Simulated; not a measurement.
A starting guess for NbAs:

```xyz
6
Lattice="5.6608 0.0000 0.0000 -2.8304 4.9024 0.0000 0.0000 0.0000 4.5678" Properties=species:S:1:pos:R:3 pbc="T T T"
Nb     2.8304     0.0000     0.0000
Nb     1.4152     2.4512     0.0000
Nb    -1.4152     2.4512     0.0000
As     0.0000     0.0000     0.0000
As     0.0000     3.2683     2.2839
As     2.8304     1.6341     2.2839
```

### Question
What pressure does plane-wave PAW PBEsol find here?

### Answer
-12.0 GPa.

### Question
Cell and atoms are relaxed under the start's symmetry. What changes?

### Answer
The volume shrinks by 10.0 % and the energy changes by -122 meV/atom; space group P6/mmm. Structure at the end of this first relaxation, on a coarse k-mesh:
```xyz
6
Lattice="5.5916 0.0000 0.0000 -2.7958 4.8425 0.0000 0.0000 0.0000 4.2118" Properties=species:S:1:pos:R:3 pbc="T T T"
Nb     2.7958     0.0000     0.0000
Nb     1.3979     2.4213     0.0000
Nb    -1.3979     2.4213     0.0000
As     0.0000     0.0000     0.0000
As     0.0000     3.2283     2.1059
As     2.7958     1.6142     2.1059
```

A made-up cell: these elements were put on the sites of a structure type; neither database checked (COD, Materials Project) lists it. COD files the formula under space group No. 109, so this cell is another polymorph or a model. Whether it is the stable phase at ambient conditions was not checked. The cell was relaxed with PBEsol under the symmetry of its start; its stability against distortions is not shown here. The run is not spin-polarised.

Potentials: the later of the program's two PAW sets.
